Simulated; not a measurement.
**Frozen-phonon scan for ZrSiS (space group P4/nmm)**

Starting cell, ZrSiS (space group P4/nmm):

```yaml
crystal:
  lattice:
    - [6.99600, 0.00000, 0.00000]
    - [0.00000, 3.49800, 0.00000]
    - [0.00000, 0.00000, 7.97281]
  atoms:
    - { symbol: Zr, position: [0.00000, 0.50000, 0.72860] }
    - { symbol: Zr, position: [0.50000, 0.50000, 0.72860] }
    - { symbol: Zr, position: [0.25000, 0.00000, 0.27140] }
    - { symbol: Zr, position: [0.75000, 0.00000, 0.27140] }
    - { symbol: Si, position: [0.00000, 0.00000, 0.00000] }
    - { symbol: Si, position: [0.50000, 0.00000, 0.00000] }
    - { symbol: Si, position: [0.25000, 0.50000, 0.00000] }
    - { symbol: Si, position: [0.75000, 0.50000, 0.00000] }
    - { symbol: S, position: [0.25000, 0.00000, 0.62028] }
    - { symbol: S, position: [0.75000, 0.00000, 0.62028] }
    - { symbol: S, position: [0.00000, 0.50000, 0.37972] }
    - { symbol: S, position: [0.50000, 0.50000, 0.37972] }
```

A phonon eigenvector at X = (0.5, 0.0, 0.0) is frozen into this cell: atom i moves by Q times the vector below, so Q is the largest atomic displacement, in Å. The cell is held. It is one choice among 2 degenerate patterns. (q is in reciprocal vectors of the primitive cell; the cell shown is doubled to hold the pattern.)

```
atom      x       y      z
----  -----  ------  -----
Zr1   0.000  -0.018  0.000
Zr2   0.000   0.018  0.000
Zr3   0.000  -0.037  0.000
Zr4   0.000   0.037  0.000
Si5   0.000   0.098  0.000
Si6   0.000  -0.098  0.000
Si7   0.000   0.199  0.000
Si8   0.000  -0.199  0.000
S9    0.000   1.000  0.000
S10   0.000  -1.000  0.000
S11   0.000   0.492  0.000
S12   0.000  -0.492  0.000
```

Computed with LDA (plane waves to 420 eV, PAW, scalar-relativistic). k mesh 7×13×6 (Γ-centred), Fermi-Dirac smearing 0.05 eV. E stands for the smeared free energy. Compression counts positive. With partly filled bands, energies and forces of such displacements shift with the k mesh and the smearing. ZrSiS is run without spin polarisation. ZrSiS was relaxed with its symmetry unable to fall. The zero of ΔE is the undisplaced structure.

```json
[
 {"Q (Å)": "-0.280", "ΔE (meV/cell)": "975", "−dE/dQ from forces (eV/Å)": "6.952", "P (GPa)": "2.3"},
 {"Q (Å)": "-0.233", "ΔE (meV/cell)": "677", "−dE/dQ from forces (eV/Å)": "5.799", "P (GPa)": "1.6"},
 {"Q (Å)": "-0.187", "ΔE (meV/cell)": "433", "−dE/dQ from forces (eV/Å)": "4.642", "P (GPa)": "1.0"},
 {"Q (Å)": "-0.140", "ΔE (meV/cell)": "244", "−dE/dQ from forces (eV/Å)": "3.483", "P (GPa)": "0.6"},
 {"Q (Å)": "-0.093", "ΔE (meV/cell)": "108", "−dE/dQ from forces (eV/Å)": "2.322", "P (GPa)": "0.3"},
 {"Q (Å)": "-0.047", "ΔE (meV/cell)": "27", "−dE/dQ from forces (eV/Å)": "1.162", "P (GPa)": "0.1"},
 {"Q (Å)": "0.000", "ΔE (meV/cell)": "0", "−dE/dQ from forces (eV/Å)": "0.000", "P (GPa)": "0.0"},
 {"Q (Å)": "0.047", "ΔE (meV/cell)": "27", "−dE/dQ from forces (eV/Å)": "-1.162", "P (GPa)": "0.1"},
 {"Q (Å)": "0.093", "ΔE (meV/cell)": "108", "−dE/dQ from forces (eV/Å)": "-2.322", "P (GPa)": "0.3"},
 {"Q (Å)": "0.140", "ΔE (meV/cell)": "244", "−dE/dQ from forces (eV/Å)": "-3.483", "P (GPa)": "0.6"},
 {"Q (Å)": "0.187", "ΔE (meV/cell)": "433", "−dE/dQ from forces (eV/Å)": "-4.642", "P (GPa)": "1.0"},
 {"Q (Å)": "0.233", "ΔE (meV/cell)": "677", "−dE/dQ from forces (eV/Å)": "-5.799", "P (GPa)": "1.6"},
 {"Q (Å)": "0.280", "ΔE (meV/cell)": "975", "−dE/dQ from forces (eV/Å)": "-6.952", "P (GPa)": "2.3"}
]
```

What the scan shows:

```
Property                                                                                                              Value
-----------------------------------------------------------  --------------------------------------------------------------
Energy at Q = 0.280 Å                                                                                          975 meV/cell
Space group of the distorted cell                                                           Pc (No. 7), lowered from P4/nmm
Symmetry of the curve                                                                         even: the same for both signs
Shape of the curve                                           a single well with its minimum at or next to zero displacement
Harmonic wavenumber from the curvature (finite differences)                                                        286 cm⁻¹
Wavenumber by perturbation theory (DFPT, on another k mesh)                                                        286 cm⁻¹
```

The 13 points together took very roughly 40 core-minutes.

(For displaced atoms, the force is minus the slope of the energy, and its curvature is a force constant, which sets phonon frequencies.)
